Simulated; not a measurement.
Input:

Input:
```yaml
crystal:
  lattice:
    - [2.7494040504, 0.0, 0.0]
    - [-1.3747020252, 2.3810537529, 0.0]
    - [0.0, 0.0, 4.4474833412]
  atoms:
    - { symbol: Re, position: [0.3333333333, 0.6666666667, 0.75] }
    - { symbol: Re, position: [0.6666666667, 0.3333333333, 0.25] }
kpoints:
  mp_grid: { grid: [17, 17, 9] }
basis: { xc_grid: 2 }
hamiltonian:
  xc: pbesol
  pseudopotentials: { kind: paw }
scf:
  occupations: { method: gaussian, width: 0.1 }
relax:
  f_tol: 0.01
  max_steps: 60
  cell: { stress_tol: 0.015 }
output: { eigenvalues: true }
```

Output (shortened):

```
Pseudopotential: Re, paw, valence charge 15
Functional definition: PBEsol
Crystal: 2 atoms, lattice volume = 29.115 Å³
Basis set: ecut = 420 eV, 573 PW (Γ), exchange–correlation on 40×40×60 points (8 copies of the dense FFT grid, shifted against one another)
Bands: 19, of which v1, the nominal top of the filled ones, is band 15 counted from 1 (14 counted from 0)
Symmetry: 24 space group operations
Space group: P63/mmc (ITA 194), of the structure as read, at distance tolerance 3.1e-5 Å
k-points: 165 of 2601
SCF iter   1: F=—  HF=-21474.499334 eV  |F-HF|=—  |Δ(HF+E_count)|=         —  Δρ=8.13e-3  dr2=5.95e-3  ethr=1.77e-3  ⟨swp⟩=5.2  Hψ=14027  notcnv=0
preconditioner: auto → none
SCF iter   2: F=—  HF=-21474.500601 eV  |F-HF|=—  |Δ(HF+E_count)|=   1.27e-3  Δρ=4.79e-3  dr2=2.21e-3  ethr=1.98e-5  ⟨swp⟩=1.4  Hψ=4718  notcnv=0
SCF iter   3: F=—  HF=-21474.501069 eV  |F-HF|=—  |Δ(HF+E_count)|=   4.68e-4  Δρ=2.88e-4  dr2=1.16e-5  ethr=7.36e-6  ⟨swp⟩=1.5  Hψ=3509  notcnv=0
SCF iter   4: F=—  HF=-21474.501023 eV  |F-HF|=—  |Δ(HF+E_count)|=   4.62e-5  Δρ=8.95e-5  dr2=7.31e-7  ethr=3.86e-8  ⟨swp⟩=2.0  Hψ=5450  notcnv=0
iter 5 did not close the SCF: its close was put off for the readings that it lacked (scf_convergence_deferred on its scf_iter line)
SCF iter   5: F=-21474.501023 eV  HF=-21474.501023 eV  |F-HF|=7.95e-9  |Δ(HF+E_count)|=   1.44e-7  Δρ=2.51e-5  dr2=5.84e-8  ethr=2.44e-9  ⟨swp⟩=2.0  Hψ=4209  notcnv=0
SCF iter   6: F=-21474.501023 eV  HF=-21474.501023 eV  |F-HF|=7.31e-10  |Δ(HF+E_count)|=   3.70e-9  Δρ=4.70e-6  dr2=1.96e-9  ethr=1.95e-10  ⟨swp⟩=2.3  Hψ=11271  notcnv=0
SCF 1 converged in 6 iterations: F = -21474.501023 eV  dr2 = 1.96e-9
relax step   1: F+E_penalty+E_count = -21474.50102302 eV  Δ(F+E_penalty+E_count) = +0.000e0 eV  max|allowed force component| = 3.238e-17 eV/Å  Δτ_max = 0.0000 Å  P = -0.071 GPa  Ω = 29.115 Å³  (6 SCF iters, dr2 threshold 1.00e-7 eV, accepted)
Crystal: 2 atoms, lattice volume = 29.101 Å³
iter 1 solved again at ethr=2.84e-7 eV; its pass at ethr=3.10e-3 eV (dr2=8.52e-5 eV) is discarded
SCF iter   1: F=—  HF=-21474.501034 eV  |F-HF|=—  |Δ(HF+E_count)|=         —  Δρ=8.18e-4  dr2=1.45e-4  ethr=2.84e-7  ⟨swp⟩=2.8  Hψ=16415  notcnv=0
preconditioner: auto → none
SCF iter   2: F=—  HF=-21474.500937 eV  |F-HF|=—  |Δ(HF+E_count)|=   9.69e-5  Δρ=2.39e-4  dr2=7.17e-6  ethr=2.84e-7  ⟨swp⟩=2.3  Hψ=4739  notcnv=0
SCF iter   3: F=—  HF=-21474.500935 eV  |F-HF|=—  |Δ(HF+E_count)|=   2.17e-6  Δρ=6.35e-5  dr2=3.19e-7  ethr=2.27e-8  ⟨swp⟩=2.4  Hψ=4094  notcnv=0
iter 4 did not close the SCF: its close was put off for the readings that it lacked (scf_convergence_deferred on its scf_iter line)
SCF iter   4: F=-21474.500935 eV  HF=-21474.500935 eV  |F-HF|=2.23e-9  |Δ(HF+E_count)|=   3.50e-8  Δρ=3.82e-6  dr2=3.13e-9  ethr=1.01e-9  ⟨swp⟩=1.3  Hψ=3433  notcnv=0
iter 5 did not close the SCF: its close was put off for the readings that it lacked (scf_convergence_deferred on its scf_iter line)
SCF iter   5: F=-21474.500935 eV  HF=-21474.500935 eV  |F-HF|=2.91e-11  |Δ(HF+E_count)|=   1.32e-9  Δρ=7.16e-7  dr2=6.65e-11  ethr=9.91e-12  ⟨swp⟩=2.0  Hψ=5386  notcnv=0
SCF iter   6: F=-21474.500935 eV  HF=-21474.500935 eV  |F-HF|=3.64e-12  |Δ(HF+E_count)|=  1.82e-11  Δρ=1.68e-7  dr2=1.93e-12  ethr=1.00e-12  ⟨swp⟩=1.0  Hψ=6930  notcnv=0
SCF 2 converged in 6 iterations: F = -21474.500935 eV  dr2 = 1.93e-12
relax step   2: F+E_penalty+E_count = -21474.50093507 eV  Δ(F+E_penalty+E_count) = +8.795e-5 eV  max|allowed force component| = 5.551e-17 eV/Å  Δτ_max = 0.0000 Å  P = +0.125 GPa  Ω = 29.101 Å³  energy of the carried Pulay correction = +1.455e-5 eV  (6 SCF …
Crystal: 2 atoms, lattice volume = 29.110 Å³
iter 1 solved again at ethr=9.82e-8 eV; its pass at ethr=3.10e-3 eV (dr2=2.94e-5 eV) is discarded
SCF iter   1: F=—  HF=-21474.501197 eV  |F-HF|=—  |Δ(HF+E_count)|=         —  Δρ=4.73e-4  dr2=4.88e-5  ethr=9.82e-8  ⟨swp⟩=2.8  Hψ=16050  notcnv=0
preconditioner: auto → none
SCF iter   2: F=—  HF=-21474.501138 eV  |F-HF|=—  |Δ(HF+E_count)|=   5.98e-5  Δρ=1.39e-4  dr2=2.42e-6  ethr=9.82e-8  ⟨swp⟩=2.2  Hψ=4617  notcnv=0
SCF iter   3: F=—  HF=-21474.501136 eV  |F-HF|=—  |Δ(HF+E_count)|=   1.88e-6  Δρ=3.71e-5  dr2=1.09e-7  ethr=8.07e-9  ⟨swp⟩=2.3  Hψ=3979  notcnv=0
SCF iter   4: F=—  HF=-21474.501136 eV  |F-HF|=—  |Δ(HF+E_count)|=   1.31e-8  Δρ=2.51e-6  dr2=1.33e-9  ethr=3.63e-10  ⟨swp⟩=1.4  Hψ=3506  notcnv=0
SCF iter   5: F=—  HF=-21474.501136 eV  |F-HF|=—  |Δ(HF+E_count)|=  6.00e-10  Δρ=4.56e-7  dr2=2.82e-11  ethr=4.45e-12  ⟨swp⟩=2.1  Hψ=5379  notcnv=0
SCF iter   6: F=-21474.501136 eV  HF=-21474.501136 eV  |F-HF|=1.09e-11  |Δ(HF+E_count)|=    0.00e0  Δρ=1.08e-7  dr2=7.41e-13  ethr=1.00e-12  ⟨swp⟩=5.0  Hψ=12472  notcnv=0
SCF 3 converged in 6 iterations: F = -21474.501136 eV  dr2 = 7.41e-13
relax step   3: F+E_penalty+E_count = -21474.50113568 eV  Δ(F+E_penalty+E_count) = -1.127e-4 eV  max|allowed force component| = 3.238e-17 eV/Å  Δτ_max = 0.0000 Å  P = -0.007 GPa  Ω = 29.110 Å³  energy of the carried Pulay correction = +4.959e-6 eV  (6 SCF iters, accepted)
Crystal: 2 atoms, lattice volume = 29.110 Å³
iter 1 solved again at ethr=2.05e-8 eV; its pass at ethr=3.10e-3 eV (dr2=6.16e-6 eV) is discarded
SCF iter   1: F=—  HF=-21474.501169 eV  |F-HF|=—  |Δ(HF+E_count)|=         —  Δρ=5.28e-6  dr2=9.54e-10  ethr=2.05e-8  ⟨swp⟩=3.7  Hψ=22681  notcnv=0
preconditioner: auto → none
SCF iter   2: F=—  HF=-21474.501126 eV  |F-HF|=—  |Δ(HF+E_count)|=   4.25e-5  Δρ=2.64e-6  dr2=2.22e-10  ethr=3.18e-12  ⟨swp⟩=2.7  Hψ=6191  notcnv=0
SCF iter   3: F=—  HF=-21474.501126 eV  |F-HF|=—  |Δ(HF+E_count)|=  1.38e-10  Δρ=4.18e-7  dr2=9.67e-12  ethr=1.00e-12  ⟨swp⟩=2.0  Hψ=4271  notcnv=0
iter 4 did not close the SCF: its close was put off for the readings that it lacked (scf_convergence_deferred on its scf_iter line)
SCF iter   4: F=-21474.501126 eV  HF=-21474.501126 eV  |F-HF|=3.64e-12  |Δ(HF+E_count)|=    0.00e0  Δρ=7.11e-8  dr2=3.64e-13  ethr=1.00e-12  ⟨swp⟩=1.0  Hψ=3135  notcnv=0
iter 5 did not close the SCF: its close was put off for the readings that it lacked (scf_convergence_deferred on its scf_iter line)
SCF iter   5: F=-21474.501126 eV  HF=-21474.501126 eV  |F-HF|=0.00e0  |Δ(HF+E_count)|=  3.64e-12  Δρ=2.11e-8  dr2=3.44e-14  ethr=1.00e-12  ⟨swp⟩=1.0  Hψ=3135  notcnv=0
iter 6 did not close the SCF: its close was put off for the readings that it lacked (scf_convergence_deferred on its scf_iter line)
SCF iter   6: F=-21474.501126 eV  HF=-21474.501126 eV  |F-HF|=0.00e0  |Δ(HF+E_count)|=  3.64e-12  Δρ=2.95e-9  dr2=2.33e-15  ethr=1.00e-12  ⟨swp⟩=1.0  Hψ=3135  notcnv=0
iter 7 did not close the SCF: its close was put off for the readings that it lacked (scf_convergence_deferred on its scf_iter line)
SCF iter   7: F=-21474.501126 eV  HF=-21474.501126 eV  |F-HF|=7.28e-12  |Δ(HF+E_count)|=  3.64e-12  Δρ=2.54e-10  dr2=8.21e-18  ethr=1.00e-12  ⟨swp⟩=1.0  Hψ=3135  notcnv=0
SCF iter   8: F=-21474.501126 eV  HF=-21474.501126 eV  |F-HF|=7.28e-12  |Δ(HF+E_count)|=  3.64e-12  Δρ=1.72e-10  dr2=7.92e-18  ethr=1.00e-12  ⟨swp⟩=1.7  Hψ=7207  notcnv=0
SCF 4 converged in 8 iterations: F = -21474.501126 eV  dr2 = 7.92e-18
relax step   4: F+E_penalty+E_count = -21474.50112611 eV  Δ(F+E_penalty+E_count) = +9.568e-6 eV  max|allowed force component| = 3.469e-17 eV/Å  Δτ_max = 0.0000 Å  P = -0.007 GPa  Ω = 29.110 Å³  stress off target by 1.12e-2 GPa  SCF on the basis re-selected at …
basis re-selected at this cell: Δ(F+E_penalty+E_count) = +9.568e-6 eV, ΔP = +0.000 GPa vs the last step
the relaxation is at rest under the 24 symmetry operations that the run kept from its start: a minimum is not shown …
SCF converged after 8 iterations
Stability not checked: this state was not tested for a lower state beside it, because too few of the mixer's solves of this state at the end of the SCF gave a …
Free energy (F): -21474.501126 eV
Harris-Foulkes:  -21474.501126 eV  (|F-HF|=7.28e-12)
Internal energy: -21474.493953 eV  (E = F + TS)
E sigma→0 (E₀):  -21474.497540 eV
Entropy (-TS):   -0.007173 eV (-3.586 meV/atom)
Fermi energy:    24.106285 eV
--- Per-component energies (eV) ---
  E_band       = -139.278551
  E_kinetic    = 1084.291720
  E_local      = -1501.578106  (includes V_loc(G=0)·N_el)
  E_nonlocal   = 101.504900
  E_hartree    = 538.374354
  E_xc         = -803.248812
  E_vxc        = -609.053719  (∫ρ·V_xc dr)
  E_paw        = -17061.878601  (= ΣΔE_a)
  E_vpaw       = -291.191903  (= ΣTr[D̂ρ^β])
  E_aug_tail   = -0.000150  (compensation charges beyond the density's cutoff)
  E_ewald      = -3832.425781
  E_core_change = 0.466523  (= ΣΔE_core)
  E_smearing   = -0.007173  (= −TS)
  E_closure    = 0.000000  (closes the sum)
  Σ components = -21474.501126   (vs F -21474.501126, Δ=0.00e0)
  [band-id]    e_kinetic+e_local+e_nonlocal+2·e_hartree+e_vxc+e_vpaw+e_augmentation_tail = -139.278550   (vs E_band -139.278551, Δ=1.07e-7)
--- Forces (eV/Å), atoms counted from 1 ---
  atom   1  Re     0.00000000     0.00000000     0.00000000
  atom   2  Re     0.00000000     0.00000000     0.00000000
  max |Σ_I F_I| component: 1.85e-17 eV/Å
--- Stress (GPa, compression-positive) ---
       -0.011240       0.000000       0.000000
        0.000000      -0.011240       0.000000
        0.000000       0.000000       0.002298
  P = ⅓ Tr σ = -0.0067 GPa (-0.067 kbar)
--- Band table (eV; the first three rows and the last of 165) ---
  k-point 0: bands = ["-55.6333", "-55.5033", "-18.1765", "-17.0763", "-17.0763", "-16.8937", "-16.8937", "-16.8710", "14.1656", "17.4000", "22.5026", "22.5026", "22.5101", "23.3584", "23.3584", "24.3030", "24.3030", "24.7569", "27.5402"]
  k-point 1: bands = ["-55.6295", "-55.5073", "-18.1397", "-17.0709", "-17.0709", "-16.9133", "-16.8993", "-16.8993", "14.3167", "17.4104", "22.4197", "22.4279", "22.4279", "23.2628", "23.2628", "24.3311", "24.5165", "24.5165", "27.5597"]
  k-point 2: bands = ["-55.6183", "-55.5186", "-18.0330", "-17.0552", "-17.0552", "-17.0338", "-16.9152", "-16.9152", "14.7521", "17.4057", "22.1807", "22.3022", "22.3022", "23.0221", "23.0221", "23.3681", "25.0435", "25.0435", "27.5523"]
  k-point 164: bands = ["-55.4814", "-55.4798", "-17.9230", "-17.9130", "-17.6575", "-17.5911", "-17.1203", "-17.1082", "19.3218", "19.4660", "20.2869", "20.5124", "21.9090", "21.9612", "24.0446", "24.4435", "27.5097", "27.6415", "33.0670"]
--- Relaxed structure (3 steps of the walk, 2 accepted, 1 SCFs on fresh bases) ---
  F+E_penalty+E_count = -21474.50112611 eV   max|allowed force component| = 3.469e-17 eV/Å   (the final SCF, on the basis selected at the relaxed cell)
  cell:  # Å, volume = 29.1105 Å³
    - [2.7509853845650802, 0.0, 0.0]
    - [-1.3754926922825401, 2.3824232284730624, 0.0]
    - [0.0, 0.0, 4.441623301977677]
  atoms:
    - { symbol: Re, position: [0.3333333333333333, 0.6666666666666666, 0.75] }
    - { symbol: Re, position: [0.6666666666666666, 0.3333333333333333, 0.24999999999999997] }
```

Cost: very roughly 18 core-seconds on shared cores.

Space group P6_3/mmc (hcp (Mg type)). Symmetry was held in the PBEsol relaxation. No spin polarisation was allowed. Scalar-relativistic: spin–orbit coupling is off unless named, which matters more the heavier the elements.

Potentials: the later of the program's two PAW sets.

The program is a plane-wave DFT code.
